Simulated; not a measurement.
SnO2 (rutile, P4_2/mnm) at seven volumes, LDA in a plane-wave PAW code, shape and atoms relaxed at each. One row is withheld.

```tsv
V (Å³/atom)	P (GPa)	gap on the k-mesh (eV)
10.791	24.36	2.27
11.147	14.75	1.87
11.503	6.71	1.50
11.859	-0.01	1.16
12.214	?	?
12.570	-10.13	0.59
12.926	-13.78	0.36
```

### Question
Fit the shown pressures and predict the withheld one.

### Answer
P = (3/2)B₀(x^(7/2) − x^(5/2))[1 + (3/4)(B′ − 4)(x − 1)] with x = (V₀/V)^(2/3). Least squares on the six rows gives V₀ = 11.860 Å³/atom, B₀ = 201 GPa, B′ = 5.24. At V = 12.214, x = 0.9806 and P = -5.47 GPa. The run itself gave -5.58 GPa.

### Question
Do the same for the gap.

### Answer
A parabola in y = ln(V/V₀) gives E_g = 1.16 + (-10.5)y + (13)y² eV; at y = 0.0294 that is 0.86 eV. The run gave 0.86 eV.

Symmetry was held in the LDA relaxation; phonons on a q-mesh, run only at the volume of near-zero pressure, show no instability there. Under strong compression rutile SnO2 distorts to the CaCl2 type, which the held symmetry rules out, so the high-pressure rows describe rutile kept as such. Scalar-relativistic: spin–orbit coupling is off unless named, which matters more the heavier the elements.

Potentials: the later of the program's two PAW sets.
